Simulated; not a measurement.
Input:

TePb:
```yaml
crystal:
  lattice:
    - [5.66928, 0.00000, 0.00000]
    - [0.00000, 5.66928, 0.00000]
    - [0.00000, 0.00000, 4.32512]
  atoms:
    - { symbol: Pb, position: [0.50000, 0.00000, 0.35219] }
    - { symbol: Pb, position: [0.00000, 0.50000, 0.64781] }
    - { symbol: Te, position: [0.00000, 0.00000, 0.00000] }
    - { symbol: Te, position: [0.50000, 0.50000, 0.00000] }
```

This is the PBE-relaxed structure.

Question: All from DFT-PBE with PAW potentials, unless another level is named. Give the electronic character.

Answer: metallic (no gap).

Question: Give the density of states at the Fermi level.

Answer: 0.32 states/eV per atom (mean over ±0.08 eV).

Question: And the formation energy from the elements (no fitted shifts)?

Answer: -0.21 eV/atom.

Space group P4/nmm. The cell is a constructed one: a structure type filled with these elements; neither database checked (COD, Materials Project) lists it. It is not the phase usual at ambient conditions (space group No. 225). The PBE relaxation kept the symmetry of its start; whether a distortion lowers the energy is not shown. A crystal of weakly bound layers computed without a dispersion correction: the cell and the soft elastic constants depend strongly on that. The references are the lowest solids computed at this level, not always the standard phases. Scalar-relativistic: spin–orbit coupling is off unless named, which matters more the heavier the elements.

Potentials: the later of the program's two PAW sets.
